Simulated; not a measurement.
**Profile along the Ca–O line in CaO (rock salt)**

CaO (rock salt)

```
CaO
1.0
    0.00000     2.38348     2.38348
    2.38348     0.00000     2.38348
    2.38348     2.38348     0.00000
Ca O
1 1
Direct
  0.00000   0.00000   0.00000
  0.50000   0.50000   0.50000
```

Fields along a shortest Ca–O line of a {100} plane (2.38 Å), from Ca to O, interpolated on the slice's grid. The numbers are results of PBEsol (plane waves to 420 eV, PAW, scalar-relativistic), not measurements. k mesh 12×12×12. Inside the PAW spheres the values are not all-electron values, and peaks at nuclei hang on which shells count as valence. CaO was relaxed with its symmetry unable to fall. The relaxation of CaO began in Cmce and ended in this group.

| distance from Ca (Å) | valence electron density (e/Å³) | electron localisation function | density of the highest valence band (e/Å³) | density of the lowest conduction band (e/Å³) |
|---|---|---|---|---|
| 0.00 | 6.93 | x | 0.000 | 0.008 |
| 0.24 | 6.28 | x | 0.019 | 0.011 |
| 0.48 | 4.12 | x | 0.033 | 0.010 |
| 0.71 | 1.70 | 0.82 | 0.023 | 0.005 |
| 0.95 | 0.51 | 0.34 | 0.022 | 0.003 |
| 1.19 | 0.27 | 0.10 | 0.045 | 0.004 |
| 1.43 | 0.44 | 0.50 | 0.106 | 0.009 |
| 1.67 | 1.13 | 0.81 | 0.272 | 0.036 |
| 1.90 | 3.33 | x | 0.542 | 0.095 |
| 2.14 | 6.43 | x | 0.384 | 0.096 |
| 2.38 | 7.58 | x | 0.000 | 0.046 |

x: too close to a nucleus for the ELF to mean much. Band densities are of whole bands, smooth part only.

Density on the Ca–O line (2.38 Å) at its midpoint: 0.27 e/Å³. ELF at that point: 0.10. Character of the Ca–O contact (rough rule: ELF there above 0.7 covalent, below 0.2 ionic, polar between): closed-shell (ionic).
